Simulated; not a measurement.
According to the unnamed program at the PBE level (PAW), La3In in the Cu3Au type structure (Pm-3m) relaxes to a = 5.077 Å. In has 12 nearest neighbours from 3.59 Å (cuboctahedral). Against the elements it lies at -0.30 eV/atom, with no fitted shifts.

Electronic character: metallic (no gap).

An equation-of-state fit gives a bulk modulus of 38.1 GPa.

The workflow started from an entry of the Crystallography Open Database (COD). Its standing as an ambient phase is unchecked. The cell was relaxed with PBE under the symmetry of its start; whether a distortion lowers the energy is not shown. The references are the lowest solids computed at this level, not always the standard phases. Spin–orbit coupling is left out wherever it is not named.

Potentials: the later of the program's two PAW sets.
